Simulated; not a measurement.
ZrN in space group Pm-3m (No. 221; Zr on 3c, N on 3d), PBEsol in a plane-wave PAW code, all energies at zero smearing, with the estimated change up to a 700 eV cutoff added, with one set of potentials and settings (totals compare only within such a set). Cell of 6 atoms (3 Zr, 3 N): -13526.041 eV.

| element | reference phase | E (eV/atom) |
|---|---|---|
| Zr | Cmmm, 3 atoms in the cell | -4128.6684 |
| N | Pa-3, 8 atoms in the cell | -378.4910 |

Formation energy per atom, worked out: (-13526.041 − 3×(-4128.6684) − 3×(-378.4910))/6 = -0.760 eV/atom (-73 kJ per mol of atoms), at 0 K, without zero-point energy or fitted corrections.

The start of the workflow was typed in or built on a structure type; neither database checked (COD, Materials Project) lists it. It is not the phase usual at ambient conditions (space group No. 225). Symmetry was held in the PBEsol relaxation; whether a distortion lowers the energy is not shown. The run is not spin-polarised. The volume moved by 17 % from the start of the relaxation. The references are the lowest solids computed at this level, not always the standard phases (solids in place of the gases).

Potentials: the earlier of the program's two PAW sets. The files were generated under PBE; for other functionals the program regenerates the frozen cores, and for LDA and PBEsol the local potential too.
